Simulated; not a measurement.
BrSi:
```xyz
4
Lattice="3.9750 0.0000 0.0000 -1.9875 3.4425 0.0000 0.0000 0.0000 37.0000" Properties=species:S:1:pos:R:3 pbc="T T F"
Si     0.0000     2.2950    18.1459
Si     1.9875     1.1475    18.8541
Br     0.0000     2.2950    15.8965
Br     1.9875     1.1475    21.1035
```
The layer is periodic in x and y and isolated along z.

Relaxed with PBE.

Question: All from PBE in a plane-wave PAW code, unless another level is named. Give the hole effective mass, in the valley at Γ.

Answer: band 1: 1.0 mₑ; band 2: 0.15 mₑ.

Question: Next, the electron affinity (Kohn–Sham)?

Answer: 4.28 eV.

Question: Give the electron effective mass, in the valley at Γ.

Answer: 0.17 mₑ.

Question: What about the ionisation potential (Kohn–Sham)?

Answer: 5.47 eV.

Space group P-3m1 (capped honeycomb (chair)-type). The layer was typed in or built on a layer type; whether it exists free-standing was not checked. Symmetry was held in the PBE relaxation; its stability against distortions is not shown here. Scalar-relativistic: spin–orbit coupling is off unless named, which matters more the heavier the elements.

Potentials: the later of the program's two PAW sets.

Edges and masses are those of Kohn–Sham bands, whose gap is no quasiparticle gap.
